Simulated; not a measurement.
**AlFe and its competing phases**

Method: DFT PBE, scalar-relativistic, plane waves, PAW. Settings: cutoff 420 eV, Γ-centred meshes spaced at most about 0.3 Å⁻¹, and about 0.25 Å⁻¹ or finer for metals (2π included), Gaussian smearing. Spin is collinear.

Formation energies are uncorrected and refer to the elements' standard structures at the same level.

Temperature and zero-point effects are left out. The magnetic state reached may not be the lowest.

The competitors are the elements and 7 reference phases of this chemical system (from databases or known types: Al13Fe4, Al3Fe, Al6Fe, AlFe, AlFe2, AlFe3, AlFe4), relaxed at the same level; other known phases may be missing.

The candidate was reached from: random cell.

```yaml
crystal:
  lattice:
    - [-2.08291, 2.08291, 2.91111]
    - [2.08291, -2.08291, 2.91111]
    - [2.08291, 2.08291, -2.91111]
  atoms:
    - { symbol: Al, position: [0.50000, 0.50000, 0.00000] }
    - { symbol: Al, position: [0.25000, 0.75000, 0.50000] }
    - { symbol: Fe, position: [0.00000, 0.00000, 0.00000] }
    - { symbol: Fe, position: [0.75000, 0.25000, 0.50000] }
```

Problem. Is it stable, and against what?

Solution. Not the lowest form: another structure of the same formula lies lower. Its formation energy is -0.192 eV/atom. The lowest competing phase at this composition is this:

```tsv
phase	space group	source	share of atoms	ΔE_f (eV/atom)
AlFe	Pm-3m (No. 221)	Materials Project	1.0000	-0.316
```

The candidate lies 124 meV/atom above this phase. The candidate matches no cell in the subsets of the Crystallography Open Database and the Materials Project at hand. It is metastable at best. Whether it is a true minimum wasn't tested by phonons. It carries parallel moments up to 2.0 μB.
